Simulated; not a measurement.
Polymorphs of Ta₂O₅, each relaxed with DFT-LDA with PAW potentials:

A: Pmmm
a = 3.649 Å, b = 3.837 Å, c = 6.365 Å, α = β = γ = 90.00°

```json
[
 {"atom": "O", "site": "2q", "symmetry": "mm2", "x": "0.0000", "y": "0.0000", "z": "0.3210"},
 {"atom": "O", "site": "1h", "symmetry": "mmm", "x": "0.5000", "y": "0.5000", "z": "0.5000"},
 {"atom": "Ta", "site": "1d", "symmetry": "mmm", "x": "0.5000", "y": "0.0000", "z": "0.5000"},
 {"atom": "O", "site": "1b", "symmetry": "mmm", "x": "0.5000", "y": "0.0000", "z": "0.0000"},
 {"atom": "Ta", "site": "1a", "symmetry": "mmm", "x": "0.0000", "y": "0.0000", "z": "0.0000"},
 {"atom": "O", "site": "1e", "symmetry": "mmm", "x": "0.0000", "y": "0.5000", "z": "0.0000"}
]
```

B: Cmmm
a = 3.810 Å, b = 12.920 Å, c = 3.837 Å, α = β = γ = 90.00°

```tsv
atom	site	symmetry	x	y	z
Ta	4i	m2m	0.0000	0.1460	0.0000
O	4j	m2m	0.5000	0.3499	0.5000
O	4i	m2m	0.0000	0.3148	0.0000
O	2a	mmm	0.0000	0.0000	0.0000
```

Task: Put the candidates in order of energy per atom at 0 K, lowest first, for LDA.

Result: B (+0 meV/atom), A (+325 meV/atom)

Task: Give each one's gap.

Result: A 0.29 eV; B 2.14 eV.

Standing as an ambient phase not checked: A; B. Unstable at this level: A. All cells were relaxed under the symmetry of their starts (and spin orders); stability against distortions was not tested throughout. Rows with no word on spin ran without spin polarisation. Scalar-relativistic: spin–orbit coupling is off unless named, which matters more the heavier the elements.

Energies hold the estimated change up to a 700 eV cutoff; steps of a few meV lie near the error of the meshes.

Potentials: the later of the program's two PAW sets.
